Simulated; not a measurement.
# CmPb₃ (AuCu3-type structure, lowered slightly to P4/mmm when read at 0.01 Å)

Method: PBE+U (U_eff = 4 eV on Cm 5f), scalar-relativistic; collinear spin; PAW, 420 eV, Γ-centred 6×6×3 mesh, 0.05 eV Gaussian smearing. The datasets are the program's generated set soft_2.

```
CELL_PARAMETERS angstrom
4.94062 0.00000 0.00000
0.00000 4.94062 0.00000
0.00000 0.00000 9.84246
ATOMIC_POSITIONS crystal
Cm 0.00000 0.00000 0.00000
Pb 0.00000 0.50000 0.25000
Pb 0.50000 0.50000 0.00000
Pb 0.50000 0.00000 0.25000
Cm 0.00000 0.00000 0.50000
Pb 0.00000 0.50000 0.75000
Pb 0.50000 0.50000 0.50000
Pb 0.50000 0.00000 0.75000
```

The structure was built from a prototype; whether the compound forms in it isn't claimed.

Magnetic state: antiferromagnetic, site spin moments Cm 7.14, -7.14 μB.

Which orbitals carry the states at the Fermi level, and how many states are there?

Within 0.1 eV of it: Pb 6p 57 %, Cm 6d 27 %, Pb 6s 8 % (shares among the projected shells; no valence p shell of Cm is among them). The density of states at the Fermi level is about 4.5 states/eV per cell, averaged over 0.3 eV.

Density of states (tetrahedra, averaged over 0.4 eV; states/eV per cell of 8 atoms; energy in eV from the Fermi level; projections on Löwdin-orthogonalised atomic orbitals, summed over sites):

```
    E  total  Pb 6p  Cm 5f up  Cm 5f down  Cm 6d up  Cm 6d down  Pb 6s
-6.45    0.0    0.0       0.0         0.0       0.0         0.0    0.0
-6.05   35.0    0.2      17.1        17.1       0.0         0.0    0.4
-5.65    0.0    0.0       0.0         0.0       0.0         0.0    0.0
-5.25    0.0    0.0       0.0         0.0       0.0         0.0    0.0
-4.85    0.0    0.0       0.0         0.0       0.0         0.0    0.0
-4.45    0.1    0.1       0.0         0.0       0.0         0.0    0.0
-4.05    1.7    1.2       0.0         0.0       0.1         0.1    0.1
-3.65    3.3    2.3       0.0         0.0       0.1         0.1    0.2
-3.25    3.1    2.3       0.0         0.0       0.1         0.1    0.2
-2.85    4.1    3.1       0.0         0.0       0.2         0.2    0.3
-2.45    5.9    4.4       0.0         0.0       0.5         0.5    0.2
-2.05    6.1    4.2       0.0         0.0       0.7         0.7    0.3
-1.65    6.8    4.2       0.0         0.0       0.9         0.9    0.4
-1.25    4.5    2.7       0.0         0.0       0.6         0.6    0.4
-0.85    3.5    2.1       0.0         0.0       0.5         0.5    0.3
-0.45    3.0    1.7       0.0         0.0       0.4         0.4    0.2
-0.05    4.6    2.6       0.1         0.1       0.6         0.6    0.4
 0.35    6.0    3.3       0.2         0.2       0.8         0.8    0.5
 0.75    5.5    2.6       0.2         0.2       0.7         0.7    0.4
 1.15    6.0    2.2       0.6         0.6       0.9         0.9    0.4
 1.55   17.3    1.7       5.8         5.8       1.4         1.4    0.4
 1.95   26.3    2.0       9.3         9.3       2.2         2.2    0.5
 2.35    8.8    2.2       0.6         0.6       2.1         2.1    0.5
 2.75    7.3    2.3       0.2         0.2       1.8         1.8    0.4
 3.15    8.8    3.8       0.1         0.1       1.6         1.6    0.3
 3.55    7.0    3.5       0.1         0.1       1.0         1.0    0.3
 3.95    6.4    3.6       0.0         0.0       0.7         0.7    0.2
```

Scalar-relativistic only: spin–orbit splittings of the heavy atoms' levels are missing. The run wasn't fully tested for a lower electronic state. Site moments are of spin, integrated over atomic spheres.

Run time: the run behind this (8 atoms in its input, 2 SCF iterations) took 6.9 min (wall time) on 2 threads (processor not recorded). The program was a development build.
